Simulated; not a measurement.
**How far is this Ge2F3 from the hull?**

Method: DFT PBE, scalar-relativistic, plane waves, PAW. All cells share a 420 eV cutoff and Γ-centred k meshes spaced at most about 0.3 Å⁻¹ (about 0.25 or finer for metals, 2π included). No spin polarisation.

The zero of energy is the elements' standard structures at the same level (F₂ as a molecule); no fitted shifts are applied.

Temperature and zero-point effects are left out. No dispersion correction is applied, so the spacing and binding between layers, chains or molecules are poorly described (GeF2 P2_12_12_1). In Ge2F3 Cmmm an odd number of electrons in the primitive cell allows no gap without spin; a larger cell or a magnetic state could open one. A magnetic state wasn't ruled out in cells without spin, among them Ge2F3 Cmmm.

The competitors are the elements and 5 reference phases of this chemical system (from databases or known types: Ge3F8, Ge5F12, Ge7F16, GeF2, GeF4), relaxed at the same level; other known phases may be missing.

The candidate was reached from: random cell.

```
CELL_PARAMETERS angstrom
2.69208 -4.10282 0.00000
2.69208 4.10282 0.00000
0.00000 0.00000 3.49431
ATOMIC_POSITIONS crystal
Ge 0.00000 0.50000 0.00000
Ge 0.50000 0.00000 0.00000
F 0.65447 0.34553 0.50000
F 0.34553 0.65447 0.50000
F 0.00000 0.00000 0.50000
```

Task: Is it stable, and against what?

Result: Not stable. Its formation energy is -1.192 eV/atom. The lowest competing mixture at this composition is this:

| phase | space group | source | share of atoms | ΔE_f (eV/atom) |
| --- | --- | --- | --- | --- |
| Ge | - | element | 0.1000 | -0.0032 |
| GeF2 | P2_12_12_1 (No. 19) | COD | 0.9000 | -2.095 |

The lowest database cell of Ge (-0.0032) lies slightly below the reference, hence the non-zero entry.

The mixture lies at -1.886 eV/atom, and the candidate lies 0.69 eV/atom above it. The candidate matches no cell in the subsets of the Crystallography Open Database and the Materials Project at hand. A phase this far over the hull is unlikely to be made.
